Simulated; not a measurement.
InP (wurtzite, space group No. 186), PBE in a plane-wave PAW code. The conduction-band minimum lies at Γ, with 1 equivalent valley. Second derivatives d²E/dk² of the lowest band at one valley (eV·Å²), along Cartesian directions:

| direction | d²E/dk² |
|---|---|
| [100] | 171.9 |
| [010] | 171.9 |
| [001] | 182.4 |
| [110] | 171.9 |
| [101] | 177.2 |
| [011] | 177.2 |

Task: Find the principal effective masses, the density-of-states mass and the conductivity mass.

Result: Off-diagonal terms follow from H_xy = H[110] − (H_xx + H_yy)/2, and m*/mₑ = 7.620 eV·Å² over each eigenvalue: 0.042, 0.044, 0.044. One valley's DOS mass (m₁m₂m₃)^(1/3) = 0.043, conductivity mass 3/(Σ 1/mᵢ) = 0.043 mₑ.

Task: What effective density of states Nc follows at 300 K for parabolic valleys?

Result: Nc = 2.509e19 × 1 × (0.043)^(3/2) ≈ 2.2e17 cm⁻³.

Space group P6_3mc (wurtzite). The workflow started from a Materials Project entry (that database holds measured and hypothetical structures alike); the Crystallography Open Database copy checked does not list it. It is not the phase usual at ambient conditions (space group No. 216). The cell was relaxed with PBE under the symmetry of its start; whether a distortion lowers the energy is not shown. Spin–orbit coupling is left out wherever it is not named.

Potentials: the later of the program's two PAW sets.

Edges and masses are those of Kohn–Sham bands, whose gap is no quasiparticle gap.
